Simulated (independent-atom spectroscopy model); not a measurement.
# Mg₃Ga₇Co₂: electron backscattering and penetration

Material: Mg₃Ga₇Co₂, density 5.798 g/cm³ (from a DFT-relaxed cell). Monte Carlo simulation with 6000 electron tracks, free-atom Dirac elastic cross sections and the Joy-Luo stopping power; no straggling, secondaries or channelling.

Input settings:

```yaml
task: "sem"
elements: ["Mg", "Ga", "Co"]
counts: [3, 7, 2]
density: 5.798   # g/cm^3
beam_energy: [2, 10, 15]   # keV
tilt: 60   # deg
```

Beam tilt 60° from the normal.

```
beam (keV)  backscatter coefficient  mean exit energy / beam energy  depth holding 99 % of tracks (nm)  median deposition depth (nm)  radius holding 90 % of exits (nm)
         2                     0.48                            0.72                                 38                           8.4                                 24
        10                     0.50                            0.77                                440                           120                                290
        15                     0.50                            0.77                                850                           230                                560
```

Run: 0.62 s of CPU time on 1 thread of Intel(R) Xeon(R) Processor @ 2.60GHz (shared host), peak memory 0.87 GiB.
